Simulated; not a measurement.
BP:
```cif
data_BP
_chemical_formula_sum 'B1 P1'
_space_group_name_H-M_alt 'Pm-3m'
_space_group_IT_number 221
_space_group_name_Hall '-P 4 2 3'
_cell_length_a 2.69076
_cell_length_b 2.69076
_cell_length_c 2.69076
_cell_angle_alpha 90.000
_cell_angle_beta 90.000
_cell_angle_gamma 90.000
loop_
_atom_site_label
_atom_site_type_symbol
_atom_site_symmetry_multiplicity
_atom_site_Wyckoff_symbol
_atom_site_fract_x
_atom_site_fract_y
_atom_site_fract_z
_atom_site_occupancy
B1 B 1 a 0.00000 0.00000 0.00000 1
P1 P 1 b 0.50000 0.50000 0.50000 1
```

Relaxed with PBEsol.

Task: Decompose the optical modes at the zone centre into irreducible representations, and say which are infrared and Raman allowed.

Result: Point group m-3m: Γ_opt = T1u. Infrared: T1u. Raman: none.

Task: Assign frequencies (DFPT, DFT-PBEsol with PAW potentials).

Result: T1u 187i cm⁻¹.

The start of the workflow was typed in or built on a structure type; neither database checked (COD, Materials Project) lists it. It is not the phase usual at ambient conditions (space group No. 216). The PBEsol relaxation kept the symmetry of its start. At this level the phase is dynamically unstable (imaginary phonons). The volume moved by 16 % from the start of the relaxation. Its formation energy is positive at this level, so the cell may be metastable or incomplete. As this level gives no gap, phonon frequencies hold no LO–TO term and depend on the k-mesh and smearing (Fermi–Dirac, 0.1 eV here).

Potentials: the earlier of the program's two PAW sets. The files were generated under PBE; for other functionals the program regenerates the frozen cores, and for LDA and PBEsol the local potential too.
